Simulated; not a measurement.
A run. Input:

Input:
```yaml
crystal:
  lattice:
    - [0.0, 2.5131064599, 2.5131064599]
    - [2.5131064599, 0.0, 2.5131064599]
    - [2.5131064599, 2.5131064599, 0.0]
  atoms:
    - { symbol: Zr, position: [0.0, 0.0, 0.0] }
    - { symbol: O, position: [0.25, 0.25, 0.25] }
    - { symbol: O, position: [0.75, 0.75, 0.75] }
kpoints:
  mp_grid: { grid: [10, 10, 10] }
  band_path:
    path:
      - [[0.0, 0.0, 0.0], [0.5, 0.0, 0.5], [0.625, 0.25, 0.625]]  # Γ-X-U
      - [[0.375, 0.375, 0.75], [0.0, 0.0, 0.0], [0.5, 0.5, 0.5], [0.5, 0.25, 0.75], [0.5, 0.0, 0.5]]  # K-Γ-L-W-X
      - [VBM, CBM]
    npoints: 18
basis: { xc_grid: 2 }
hamiltonian:
  xc: lda
  pseudopotentials: { kind: paw }
scf:
  n_extra_bands: 8
  convergence: { dr2_threshold: 0.0000000001 }
  occupations: { method: fixed }
checkpoint: { write: static.run }
output:
  forces: true
  stress: true
  eigenvalues: true
  cutoff_correction: 700 eV
  dos:
    e_range: [-15.0, 12.0]
    de: 0.05
    nscf_kmesh: { grid: [14, 14, 14] }
    projected: { site_lists: { cell: [O, Zr] } }
```

Output (shortened):

```
Pseudopotential: Zr, paw, valence charge 12
Pseudopotential: O, paw, valence charge 6
Functional definition: SPW92
Crystal: 3 atoms, lattice volume = 31.744 Å³
Basis set: ecut = 420 eV, 609 PW (Γ), exchange–correlation on 48×48×48 points (8 copies of the dense FFT grid, shifted against one another)
Bands: 20, of which v1, the nominal top of the filled ones, is band 12 counted from 1 (11 counted from 0)
Symmetry: 48 space group operations
Space group: Fm-3m (ITA 225), of the structure as read, at distance tolerance 3.2e-5 Å
k-points: 47 of 1000
SCF iter   1: F=—  HF=-5193.570264 eV  |F-HF|=—  |Δ(HF+E_count)|=         —  Δρ=1.69e-2  dr2=7.82e-2  ethr=1.77e-3  ⟨swp⟩=4.0  Hψ=3829  notcnv=0  defer=282
preconditioner: auto → none
SCF iter   2: F=—  HF=-5193.561050 eV  |F-HF|=—  |Δ(HF+E_count)|=   9.21e-3  Δρ=1.25e-2  dr2=3.83e-2  ethr=3.26e-4  ⟨swp⟩=2.1  Hψ=1719  notcnv=0  defer=282
SCF iter   3: F=—  HF=-5193.550715 eV  |F-HF|=—  |Δ(HF+E_count)|=   1.03e-2  Δρ=2.41e-3  dr2=7.70e-4  ethr=1.59e-4  ⟨swp⟩=2.0  Hψ=1188  notcnv=0  defer=282
SCF iter   4: F=—  HF=-5193.550462 eV  |F-HF|=—  |Δ(HF+E_count)|=   2.53e-4  Δρ=3.57e-4  dr2=1.12e-5  ethr=3.21e-6  ⟨swp⟩=2.3  Hψ=1332  notcnv=0  defer=282
SCF iter   5: F=—  HF=-5193.550461 eV  |F-HF|=—  |Δ(HF+E_count)|=   2.73e-7  Δρ=2.57e-5  dr2=8.33e-8  ethr=4.66e-8  ⟨swp⟩=1.7  Hψ=1016  notcnv=0  defer=104
SCF iter   6: F=—  HF=-5193.550461 eV  |F-HF|=—  |Δ(HF+E_count)|=   5.38e-7  Δρ=5.13e-6  dr2=2.41e-9  ethr=3.47e-10  ⟨swp⟩=2.3  Hψ=1377  notcnv=0  defer=101
SCF iter   7: F=-5193.550461 eV  HF=-5193.550461 eV  |F-HF|=6.73e-11  |Δ(HF+E_count)|=  1.95e-10  Δρ=5.36e-7  dr2=8.01e-11  ethr=1.00e-12  ⟨swp⟩=10.5  Hψ=4523  notcnv=0
SCF 1 converged in 7 iterations: F = -5193.550461 eV  dr2 = 8.01e-11
NSCF: frozen V_eff on 16 k-points
NSCF: frozen V_eff on 16 k-points
NSCF: frozen V_eff on 16 k-points
NSCF: frozen V_eff on 4 k-points
NSCF: frozen V_eff on 8 k-points
NSCF: frozen V_eff on 5 k-points
NSCF: frozen V_eff on 5 k-points
NSCF: frozen V_eff on 5 k-points
NSCF: frozen V_eff on 3 k-points
NSCF: frozen V_eff on 129 k-points
NSCF: frozen V_eff on 104 k-points
SCF converged after 7 iterations
Free energy (F): -5193.550461 eV
Harris-Foulkes:  -5193.550461 eV  (|F-HF|=6.73e-11)
Internal energy: -5193.550461 eV  (E = F + TS)
E sigma→0 (E₀):  -5193.550461 eV
Estimated correction to a cutoff of 700 eV: -0.017254 eV
Fermi energy:    12.412391 eV
--- Per-component energies (eV) ---
  E_band       = -52.784248
  E_kinetic    = 688.460787
  E_local      = -1114.128846  (includes V_loc(G=0)·N_el)
  E_nonlocal   = 179.286054
  E_hartree    = 365.329870
  E_xc         = -308.819693
  E_vxc        = -381.422060  (∫ρ·V_xc dr)
  E_paw        = -3142.416962  (= ΣΔE_a)
  E_vpaw       = -155.644814  (= ΣTr[D̂ρ^β])
  E_aug_tail   = 0.005092  (compensation charges beyond the density's cutoff)
  E_ewald      = -1861.831006
  E_core_change = 0.564244  (= ΣΔE_core)
  E_smearing   =  0.000000  (= −TS)
  E_closure    =  0.000000  (closes the sum)
  Σ components = -5193.550461   (vs F -5193.550461, Δ=0.00e0)
  [band-id]    e_kinetic+e_local+e_nonlocal+2·e_hartree+e_vxc+e_vpaw+e_augmentation_tail = -52.784047   (vs E_band -52.784248, Δ=2.01e-4)
--- Forces (eV/Å), atoms counted from 1 ---
  atom   1  Zr     0.00000000     0.00000000     0.00000000
  atom   2  O      0.00000000     0.00000000     0.00000000
  atom   3  O      0.00000000     0.00000000     0.00000000
  max |Σ_I F_I| component: 4.63e-18 eV/Å
--- Stress (GPa, compression-positive) ---
       -0.002074       0.000000       0.000000
        0.000000      -0.002074       0.000000
        0.000000       0.000000      -0.002074
  P = ⅓ Tr σ = -0.0021 GPa (-0.021 kbar)
--- Band table (eV; the first three rows and the last of 47) ---
  k-point 0: bands = ["-35.2929", "-13.1792", "-13.1792", "-13.1792", "-5.7156", "-2.8963", "6.9094", "6.9094", "6.9094", "11.8573", "11.8573", "11.8573", "15.7605", "15.7605", "19.0706", "22.2688", "22.2688", "22.2688", "26.7973", "26.7973"]
  k-point 1: bands = ["-35.2873", "-13.2695", "-13.1874", "-13.1874", "-5.5515", "-3.0169", "7.0129", "7.0129", "7.2100", "11.6063", "11.6517", "11.6517", "15.9790", "15.9790", "19.4013", "21.8580", "22.1006", "22.1006", "26.6151", "27.1266"]
  k-point 2: bands = ["-35.2726", "-13.4921", "-13.2089", "-13.2089", "-5.1533", "-3.2755", "7.2864", "7.2864", "7.9742", "11.0409", "11.2339", "11.2339", "16.3866", "16.3866", "19.6609", "21.5120", "21.7299", "21.7299", "26.1324", "28.0504"]
  k-point 46: bands = ["-35.2142", "-13.8476", "-13.6406", "-13.3970", "-3.9085", "-3.6051", "7.0420", "7.9543", "9.7007", "10.2120", "10.9639", "12.2209", "16.8035", "17.1642", "18.8848", "19.2688", "20.1686", "24.8850", "27.9507", "28.8618"]
```

Cost: about 13 core-seconds (a rough figure) on shared cores.

This is a known high-temperature phase of the composition, computed here at zero pressure and temperature. The LDA relaxation kept the symmetry of its start; its stability against distortions is not shown here. The run is not spin-polarised. Spin–orbit coupling is left out wherever it is not named.

Potentials: the later of the program's two PAW sets.

The program is a plane-wave DFT code.
